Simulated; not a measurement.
W2CS2:
```yaml
crystal:
  lattice:
    - [3.08001, 0.00000, 0.00000]
    - [-1.54000, 2.66737, 0.00000]
    - [0.00000, 0.00000, 38.00000]
  atoms:
    - { symbol: S, position: [0.33333, 0.66667, 0.42332] }
    - { symbol: W, position: [0.66667, 0.33333, 0.46512] }
    - { symbol: C, position: [0.00000, 0.00000, 0.50090] }
    - { symbol: W, position: [0.33333, 0.66667, 0.53410] }
    - { symbol: S, position: [0.00000, 0.00000, 0.57668] }
```
Free-standing layer in the xy plane with vacuum along z and no interaction between images.

In-plane strain on the r²SCAN+D4-relaxed layer, atoms relaxed; DFT-r²SCAN+D4 with PAW potentials. Strained cells keep their symmetry and size, so buckling under compression is not allowed; words on stability below refer to the unstrained layer. The two faces of this layer differ, and so do their work functions; the one given is for the upper face (+z).

```
strain x / y (%)  ΔE (meV/atom)  tension xx (N/m)  tension yy (N/m)  thickness (Å)  work function (eV)
----------------  -------------  ----------------  ----------------  -------------  ------------------
-2 / -2                    14.7             -7.51             -7.51           5.92                5.13
-1 / 0                      [?]               [?]               [?]            [?]                 [?]
0 / 0                       0.0              0.00              0.00           5.83                5.17
1 / 0                       [?]               [?]               [?]            [?]                 [?]
2 / 2                      13.0              6.00              6.00           5.73                5.22
```

Q: Complete the blanks.

A: 
- -1 / 0, ΔE (meV/atom): 1.5
- -1 / 0, tension xx (N/m): -3.03
- -1 / 0, tension yy (N/m): -0.49
- -1 / 0, thickness (Å): 5.85
- -1 / 0, work function (eV): 5.15
- 1 / 0, ΔE (meV/atom): 1.4
- 1 / 0, tension xx (N/m): 2.76
- 1 / 0, tension yy (N/m): 0.49
- 1 / 0, thickness (Å): 5.80
- 1 / 0, work function (eV): 5.18

Space group P3m1 (M2XT2 MXene (mixed sites)-type). The layer was typed in or built on a layer type; whether it exists free-standing was not checked. The r²SCAN+D4 relaxation kept the symmetry of its start; whether a distortion lowers the energy is not shown. No spin polarisation was allowed. Scalar-relativistic: spin–orbit coupling is off unless named, which matters more the heavier the elements.

Potentials: the later of the program's two PAW sets.
